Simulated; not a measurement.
Is this TeRu3C stable against decomposition?

Method: DFT PBE, scalar-relativistic, plane waves, PAW. Settings: cutoff 420 eV, Γ-centred meshes spaced at most about 0.3 Å⁻¹, and about 0.25 Å⁻¹ or finer for metals (2π included), Gaussian smearing. No spin polarisation.

Formation energies are uncorrected and refer to the elements' standard structures at the same level.

Temperature and zero-point effects are left out. Spin–orbit coupling, which can matter for Te, is left out. The reference forms of C and Te are held partly by dispersion forces, which this level lacks.

The competitors are the elements and 1 reference phase of this chemical system (from databases or known types: Te2Ru), relaxed at the same level; other known phases may be missing.

The candidate was reached from: antiperovskite family, tilts a0a0a0.

```cif
data_structure
_symmetry_space_group_name_H-M 'P 1'
_symmetry_Int_Tables_number 1
_cell_length_a 4.1376
_cell_length_b 4.1376
_cell_length_c 4.1376
_cell_angle_alpha 90.000
_cell_angle_beta 90.000
_cell_angle_gamma 90.000
_cell_volume 70.84
loop_
_atom_site_label
_atom_site_type_symbol
_atom_site_fract_x
_atom_site_fract_y
_atom_site_fract_z
_atom_site_occupancy
Te1 Te 0.50000 0.50000 0.50000 1
Ru1 Ru 0.50000 0.00000 0.00000 1
Ru2 Ru 0.00000 0.50000 0.00000 1
Ru3 Ru 0.00000 0.00000 0.50000 1
C1 C 0.00000 0.00000 0.00000 1
```

Problem. Where does it stand against these competitors?

Solution. Not stable. Its formation energy is 0.426 eV/atom. The lowest competing mixture at this composition is this:

```json
{"phase": "Ru", "space group": "-", "source": "element", "share of atoms": "0.5000", "ΔE_f (eV/atom)": "0.000"}
{"phase": "C", "space group": "-", "source": "element", "share of atoms": "0.2000", "ΔE_f (eV/atom)": "-0.0002"}
{"phase": "Te2Ru", "space group": "Pnnm (No. 58)", "source": "Materials Project", "share of atoms": "0.3000", "ΔE_f (eV/atom)": "-0.311"}
```

The lowest database cell of C (-0.0002) lies slightly below the reference, hence the non-zero entry.

The mixture lies at -0.093 eV/atom, and the candidate lies 0.52 eV/atom above it. The candidate matches no cell in the subsets of the Crystallography Open Database and the Materials Project at hand. The margin is far too high for a likely synthesis. It has the antiperovskite type.
